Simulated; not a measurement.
# NbRu: computed property card

NbRu:
```
NbRu
1.0
    3.05795     0.00000     0.00000
    0.00000     3.05795     0.00000
    0.00000     0.00000     3.41789
Nb Ru
1 1
Cartesian
  0.00000   0.00000   0.00000
  1.52898   1.52898   1.70894
```

Space group P4/mmm (No. 123), L1₀ or tetragonal B2; conventional cell a = 3.0580 Å, b = 3.0580 Å, c = 3.4179 Å, α = 90.00°, β = 90.00°, γ = 90.00°.

Method: PBE in a plane-wave PAW code. The cell and atoms are relaxed at this level. Other levels are named where they apply.

**Cell and energy**

Volume per atom: 15.98 Å³
Density: 10.08 g/cm³
Formation energy from the elements (no fitted shifts): -19 kJ/mol of atoms

**Electronic structure**

- Electronic character = metallic (no gap)
- Density of states at the Fermi level = 1.3 states/eV per atom (mean over ±0.08 eV)

The workflow started from a Materials Project entry (that database holds measured and hypothetical structures alike); the Crystallography Open Database files this formula in space group No. 123, but the cells were not matched. Its standing as an ambient phase is unchecked. Symmetry was held in the PBE relaxation; whether a distortion lowers the energy is not shown. No spin polarisation was allowed. Axis ratios of metals converge slowly with the k-mesh, so a and c are less sure than the volume. The references are the lowest solids computed at this level, not always the standard phases. Scalar-relativistic: spin–orbit coupling is off unless named, which matters more the heavier the elements.

Potentials: the later of the program's two PAW sets.
